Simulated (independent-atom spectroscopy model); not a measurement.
**X-ray reflectivity of InP / Si**

Model calculation of the specular X-ray reflectivity by Parratt recursion with Névot-Croce roughness and Henke factors; no beam divergence or background; θ is the grazing angle of incidence, not 2θ. Photon energy 8047.8 eV; layers from the top.

| layer | density (g/cm³) | thickness (nm) | roughness of its top (nm) |
| --- | --- | --- | --- |
| InP | 4.23 | 3.4 | 0.43 |
| Si | 2.33 | substrate | 0.13 |

```
θ (°)  log₁₀ R
  0.1    -0.03
 0.15    -0.05
  0.2    -0.08
 0.25    -0.73
  0.3    -1.13
 0.35    -1.39
  0.4    -1.59
 0.45    -1.77
  0.5    -1.92
 0.55    -2.07
  0.6    -2.21
 0.65    -2.35
  0.7    -2.49
 0.75    -2.63
  0.8    -2.77
 0.85    -2.92
  0.9    -3.07
 0.95    -3.23
    1    -3.40
 1.05    -3.58
  1.1    -3.78
 1.15    -3.99
  1.2    -4.21
 1.25    -4.44
  1.3    -4.66
 1.35    -4.81
  1.4    -4.86
 1.45    -4.83
  1.5    -4.76
 1.55    -4.69
  1.6    -4.64
 1.65    -4.61
  1.7    -4.59
 1.75    -4.59
  1.8    -4.60
 1.85    -4.63
  1.9    -4.66
 1.95    -4.71
    2    -4.77
 2.05    -4.85
  2.1    -4.93
 2.15    -5.03
  2.2    -5.14
 2.25    -5.27
  2.3    -5.42
 2.35    -5.59
  2.4    -5.80
 2.45    -6.05
  2.5    -6.36
 2.55    -6.79
```

The reflectivity stays below one half from 0.25° on. Away from its ends the grid shows 1 minimum deeper than 0.02 in log₁₀ R, and log₁₀ R is -6.8 at 2.55°.
